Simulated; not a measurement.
LaS (rock salt, Fm-3m) under volume change, DFT-PBE with PAW potentials, scaled uniformly.

```
V (Å³/atom)  E − E(relaxed) (meV/atom)     P (GPa)
-----------  -------------------------  ----------
23.149                            61.4        9.36
23.912                      (withheld)  (withheld)
24.675                             6.1        2.62
25.439                             0.0        0.00
26.202                             5.4       -2.22
26.965                            20.6       -4.10
27.728                      (withheld)  (withheld)
```

Task: Some entries are withheld; supply them.

Result: 
- 27.728, E − E(relaxed) (meV/atom): 44.0
- 27.728, P (GPa): -5.68
- 23.912, E − E(relaxed) (meV/atom): 25.7
- 23.912, P (GPa): 5.71

Task: What does a third-order Birch–Murnaghan fit give for V₀, B₀ and B′?

Result: V₀ = 25.44 Å³/atom, B₀ = 80.2 GPa, B′ = 4.5.

The workflow started from an entry of the Crystallography Open Database (COD). Whether it is the stable phase at ambient conditions was not checked. The cell was relaxed with PBE under the symmetry of its start; its stability against distortions is not shown here. Scalar-relativistic: spin–orbit coupling is off unless named, which matters more the heavier the elements.

Potentials: the later of the program's two PAW sets.
